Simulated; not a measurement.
## SnO with an O vacancy: gradients before and after relaxing the atoms

Start: a supercell of SnO (space group P4/nmm) built from a computed structure from the Materials Project (it need not be an observed phase), with all atoms left at the host's positions.

```
Sn O
1.0
     7.62739    0.00000    0.00000
     0.00000    7.62739    0.00000
     0.00000    0.00000    9.77383
Sn O
16 15
Direct
  0.00000 0.25000 0.11769
  0.00000 0.25000 0.61769
  0.00000 0.75000 0.11769
  0.00000 0.75000 0.61769
  0.50000 0.25000 0.11769
  0.50000 0.25000 0.61769
  0.50000 0.75000 0.11769
  0.50000 0.75000 0.61769
  0.25000 0.00000 0.38231
  0.25000 0.00000 0.88231
  0.25000 0.50000 0.38231
  0.25000 0.50000 0.88231
  0.75000 0.00000 0.38231
  0.75000 0.00000 0.88231
  0.75000 0.50000 0.38231
  0.75000 0.50000 0.88231
  0.25000 0.25000 0.50000
  0.25000 0.75000 0.00000
  0.25000 0.75000 0.50000
  0.75000 0.25000 0.00000
  0.75000 0.25000 0.50000
  0.75000 0.75000 0.00000
  0.75000 0.75000 0.50000
  0.00000 0.00000 0.00000
  0.00000 0.00000 0.50000
  0.00000 0.50000 0.00000
  0.00000 0.50000 0.50000
  0.50000 0.00000 0.00000
  0.50000 0.00000 0.50000
  0.50000 0.50000 0.00000
  0.50000 0.50000 0.50000
```

Sites (sets of like atoms) are named by element and the number of their first atom in this list.

Method: Kohn–Sham DFT, PBE, plane waves and PAW, scalar-relativistic, 420 eV cutoff, Γ-centred 3×3×2 k-points, Fermi–Dirac smearing 0.01 eV, cell charge +2.

The largest force at the start is 0.60 eV/Å. Relaxing the ions at fixed cell moves them by 0.231 Å at most (atom 30, O) and 0.118 Å rms.

| site | atom | moved (Å) | first shell before | first shell after | V_zz before (10²¹ V/m²) | η before |
| --- | --- | --- | --- | --- | --- | --- |
| Sn1 | 1 | 0.171 | 3 O at 2.23 Å | 3 O at 2.14–2.19 Å | -14.62 | 0.67 |
| Sn2 | 2 | 0.014 | 4 O at 2.23 Å | 4 O at 2.24 Å | -16.62 | 0.03 |
| Sn3 | 3 | 0.056 | 4 O at 2.23 Å | 4 O at 2.27–2.37 Å | -16.45 | 0.07 |
| Sn4 | 4 | 0.004 | 4 O at 2.23 Å | 4 O at 2.21–2.23 Å | -16.62 | 0.00 |
| O17 | 17 | 0.000 | 4 Sn at 2.23 Å | 4 Sn at 2.24 Å | 1.08 | 0.00 |
| O18 | 18 | 0.206 | 4 Sn at 2.23 Å | 4 Sn at 2.14–2.29 Å | 1.15 | 0.49 |
| O19 | 19 | 0.038 | 4 Sn at 2.23 Å | 4 Sn at 2.21–2.24 Å | 0.87 | 0.10 |
| O22 | 22 | 0.000 | 4 Sn at 2.23 Å | 4 Sn at 2.27 Å | <0.005 | – |
| O24 | 24 | 0.231 | 4 Sn at 2.23 Å | 4 Sn at 2.19–2.37 Å | 1.87 | 0.15 |
| O25 | 25 | 0.024 | 4 Sn at 2.23 Å | 4 Sn at 2.21–2.24 Å | 1.08 | 0.19 |

Question: What are V_zz and η after the relaxation?

Answer: 

```csv
site,atom,V_zz after,η after,change of V_zz
Sn1,1,-22.2,0.52,-7.56
Sn2,2,-16.52,0.06,+0.10
Sn3,3,-13.04,0.29,+3.41
Sn4,4,-17.64,0.01,-1.02
O17,17,0.56,0.00,-0.52
O18,18,1.59,0.18,+0.44
O19,19,-0.63,0.19,–
O22,22,-2.43,0.00,-2.43
O24,24,-3.18,0.36,–
O25,25,0.91,0.28,-0.17
```

The largest change of V_zz along a kept axis is on Sn1, from -14.62 to -22.2. Small gradients that grow severalfold: O22 (<0.005 to -2.43). In per cent, |V_zz| changes by -21 to +52 on Sn (all sites that start above 2). Where |V_zz| stays above 0.1 and the axes keep their order, η moves most on O18, from 0.49 to 0.18. On O24, O19 the largest principal value lies along another axis in the second run, so the two V_zz can't be compared directly. The table leaves out 1 of the 11 sites, with |V_zz| up to 1.39; their tensors move by 0.18 at most along any direction. The statements above cover all sites. The host's own positions weren't relaxed first, so part of the change far from the defect can be the host's relaxation.

The run isn't spin-polarised, and a state with spin may lie lower. The defect repeats with the cell of 31 atoms, so it feels its images: sites between two images don't show the values beside a lone defect, and zeros or small values of η there can come from the images' arrangement. O and Sn carry a gradient in the pure host already, so the values there aren't the defect's effect alone. A uniform background compensates the cell's charge. The defect cell has no gap above 0.1 eV on its mesh, so the values can hang on the smearing and the k-mesh. Without spin–orbit coupling (the program notes it for Sn) the gradients can shift by some per cent, and by up to a factor of two, as the program warns.
Before: The neighbours have not yet relaxed around the defect (largest force 0.60 eV/Å), so a real crystal will differ.
After: The relaxation keeps the symmetry of the vacancy's site, so distortions that break it, Jahn–Teller ones too, aren't explored.

Timing: of two timed runs behind this (inputs of 31 atoms), the shorter needed 1.8 min of wall time and the longer 8.9 min, on one thread of Arm Neoverse V2. Launch command: `dft run input.yaml --threads 1 --pin off --max-ram 3072MiB --backend cpu --events-out ev --progress --plain --runs-dir out`. The machines were shared, so the times are rough. The program was a development build.
